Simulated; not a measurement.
**HfH₃ and its competing phases**

Method: DFT PBE, scalar-relativistic, plane waves, PAW. All cells share a 420 eV cutoff and Γ-centred k meshes spaced about 0.3 Å⁻¹ or finer (0.25 for metals, 2π included). No spin polarisation.

The zero of energy is the elements' standard structures at the same level (H₂ as a molecule); no fitted shifts are applied.

All energies are static (0 K, no zero-point motion). For metals, differences of a few meV/atom aren't resolved. These runs have no spin–orbit coupling, which can matter for Hf. With hydrogen, zero-point motion can shift formation energies by some tens of meV/atom.

The competitors are the elements and 2 reference phases of this chemical system (from databases or known types: HfH2, HfH3), relaxed at the same level; other known phases may be missing.

The candidate was reached from: BI3 type (P6_3/m).

```
CELL_PARAMETERS angstrom
5.16283 0.00000 0.00000
-2.58142 4.47114 0.00000
0.00000 0.00000 3.10037
ATOMIC_POSITIONS crystal
Hf 0.33333 0.66667 0.25000
Hf 0.66667 0.33333 0.75000
H 0.91233 0.31042 0.25000
H 0.60191 0.91233 0.75000
H 0.68958 0.60191 0.25000
H 0.08767 0.68958 0.75000
H 0.39809 0.08767 0.25000
H 0.31042 0.39809 0.75000
```

The lowest competing mixture at this composition:

```csv
phase,space group,source,share of atoms,ΔE_f (eV/atom)
H₂ gas,-,element,0.2500,0.000
HfH2,I4/mmm (No. 139),COD,0.7500,-0.473
```

**Question.** What are the hull's energy here, the candidate's formation energy and its margin?

**Answer.** The hull lies at -0.355 eV/atom, the weighted sum of the last column. The candidate has -0.325 eV/atom, which is 30 meV/atom above it. The guess has relaxed into a known cell: it matches a Materials Project cell. At finite temperature the entropy of the gas favours decomposition further.
